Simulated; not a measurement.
**Relaxing Zr$_{12}$Si$_{13}$**

Level of theory: DFT PBE, scalar-relativistic, plane waves, PAW. (420 eV cutoff, 3×3×3 k-mesh, Gaussian smearing of 0.10 eV, no spin polarisation)

What was changed: Si interstitial, charge +0, atoms relaxed.


Spin polarisation was left out.

Command:

```bash
dft run input.yaml --threads 4 --pin off --max-ram 10240MiB --backend cpu --events-out ev --progress --plain --runs-dir out
```

Input:

```yaml
crystal:
  lattice:
    - [-5.6573052814, -4.9807332359, 0.0]
    - [5.6573052814, -4.9807332359, 0.0]
    - [0.0, 0.0, 7.5401891958]
  atoms:
    - { symbol: Zr, position: [0.3548665395, 0.3548665395, 0.375] }
    - { symbol: Zr, position: [0.3548665395, 0.3548665395, 0.875] }
    - { symbol: Zr, position: [0.6881998728, 0.0215332062, 0.375] }
    - { symbol: Zr, position: [0.6881998728, 0.0215332062, 0.875] }
    - { symbol: Zr, position: [0.0215332062, 0.6881998728, 0.375] }
    - { symbol: Zr, position: [0.0215332062, 0.6881998728, 0.875] }
    - { symbol: Zr, position: [0.6451334605, 0.6451334605, 0.125] }
    - { symbol: Zr, position: [0.6451334605, 0.6451334605, 0.625] }
    - { symbol: Zr, position: [0.9784667938, 0.3118001272, 0.125] }
    - { symbol: Zr, position: [0.9784667938, 0.3118001272, 0.625] }
    - { symbol: Zr, position: [0.3118001272, 0.9784667938, 0.125] }
    - { symbol: Zr, position: [0.3118001272, 0.9784667938, 0.625] }
    - { symbol: Si, position: [0.078593785, 0.078593785, 0.375] }
    - { symbol: Si, position: [0.078593785, 0.078593785, 0.875] }
    - { symbol: Si, position: [0.4119271184, 0.7452604517, 0.375] }
    - { symbol: Si, position: [0.4119271184, 0.7452604517, 0.875] }
    - { symbol: Si, position: [0.7452604517, 0.4119271184, 0.375] }
    - { symbol: Si, position: [0.7452604517, 0.4119271184, 0.875] }
    - { symbol: Si, position: [0.921406215, 0.921406215, 0.125] }
    - { symbol: Si, position: [0.921406215, 0.921406215, 0.625] }
    - { symbol: Si, position: [0.2547395483, 0.5880728816, 0.125] }
    - { symbol: Si, position: [0.2547395483, 0.5880728816, 0.625] }
    - { symbol: Si, position: [0.5880728816, 0.2547395483, 0.125] }
    - { symbol: Si, position: [0.5880728816, 0.2547395483, 0.625] }
    - { symbol: Si, position: [0.5771301193, 0.8983816383, 0.1195000134] }
basis:
  ecutwfc: 420
  xc_grid: 2
kpoints:
  mp_grid: { grid: [3, 3, 3], shift: [0.0, 0.0, 0.0] }
hamiltonian:
  xc: pbe
scf:
  occupations: { method: gaussian, width: 0.1 }
output:
  forces: true
  stress: false
  eigenvalues: true
  write_density: true
  write_potential: true
  elf: true
  volumetric_format: npy
relax:
  adjacent_minimum: "off"
  f_tol: 0.02
  max_steps: 60
```

F is the free energy.

Steps:

```tsv
step	F − F(1) (eV)	largest force component (eV/Å)
1	0.0000	9.785
2	-2.9781	2.791
3	-3.7569	0.757
4	-4.0033	0.415
5	-4.0670	0.157
6	-4.0635	0.170
7	-4.0727	0.043
8	-4.0729	0.021
9	-4.0731	0.002
```

Relaxed structure:

```
CELL_PARAMETERS angstrom
-5.65731 -4.98073 0.00000
5.65731 -4.98073 0.00000
0.00000 0.00000 7.54019
ATOMIC_POSITIONS crystal
Zr 0.35056 0.35687 0.37239
Zr 0.35054 0.35689 0.87717
Zr 0.69288 0.02573 0.42345
Zr 0.69288 0.02573 0.82610
Zr 0.02402 0.68341 0.37239
Zr 0.02404 0.68339 0.87717
Zr 0.65315 0.62079 0.12478
Zr 0.64615 0.64516 0.62478
Zr 0.97024 0.30309 0.12480
Zr 0.98113 0.31398 0.62477
Zr 0.28794 0.98600 0.12478
Zr 0.31231 0.97900 0.62478
Si 0.07462 0.07923 0.37958
Si 0.07461 0.07928 0.86998
Si 0.41193 0.74478 0.37336
Si 0.41192 0.74477 0.87620
Si 0.74638 0.40747 0.37958
Si 0.74643 0.40746 0.86998
Si 0.91634 0.91783 0.12478
Si 0.93941 0.90610 0.62479
Si 0.25045 0.58330 0.12480
Si 0.25447 0.58732 0.62477
Si 0.58498 0.24919 0.12478
Si 0.57325 0.27227 0.62479
Si 0.60650 0.93936 0.12476
```

The run converged. The run took 6.2 min on 4 threads of Intel(R) Xeon(R) Processor @ 2.50GHz (Skylake/Cascade Lake), with other jobs on the host, peak memory 1.6 GiB.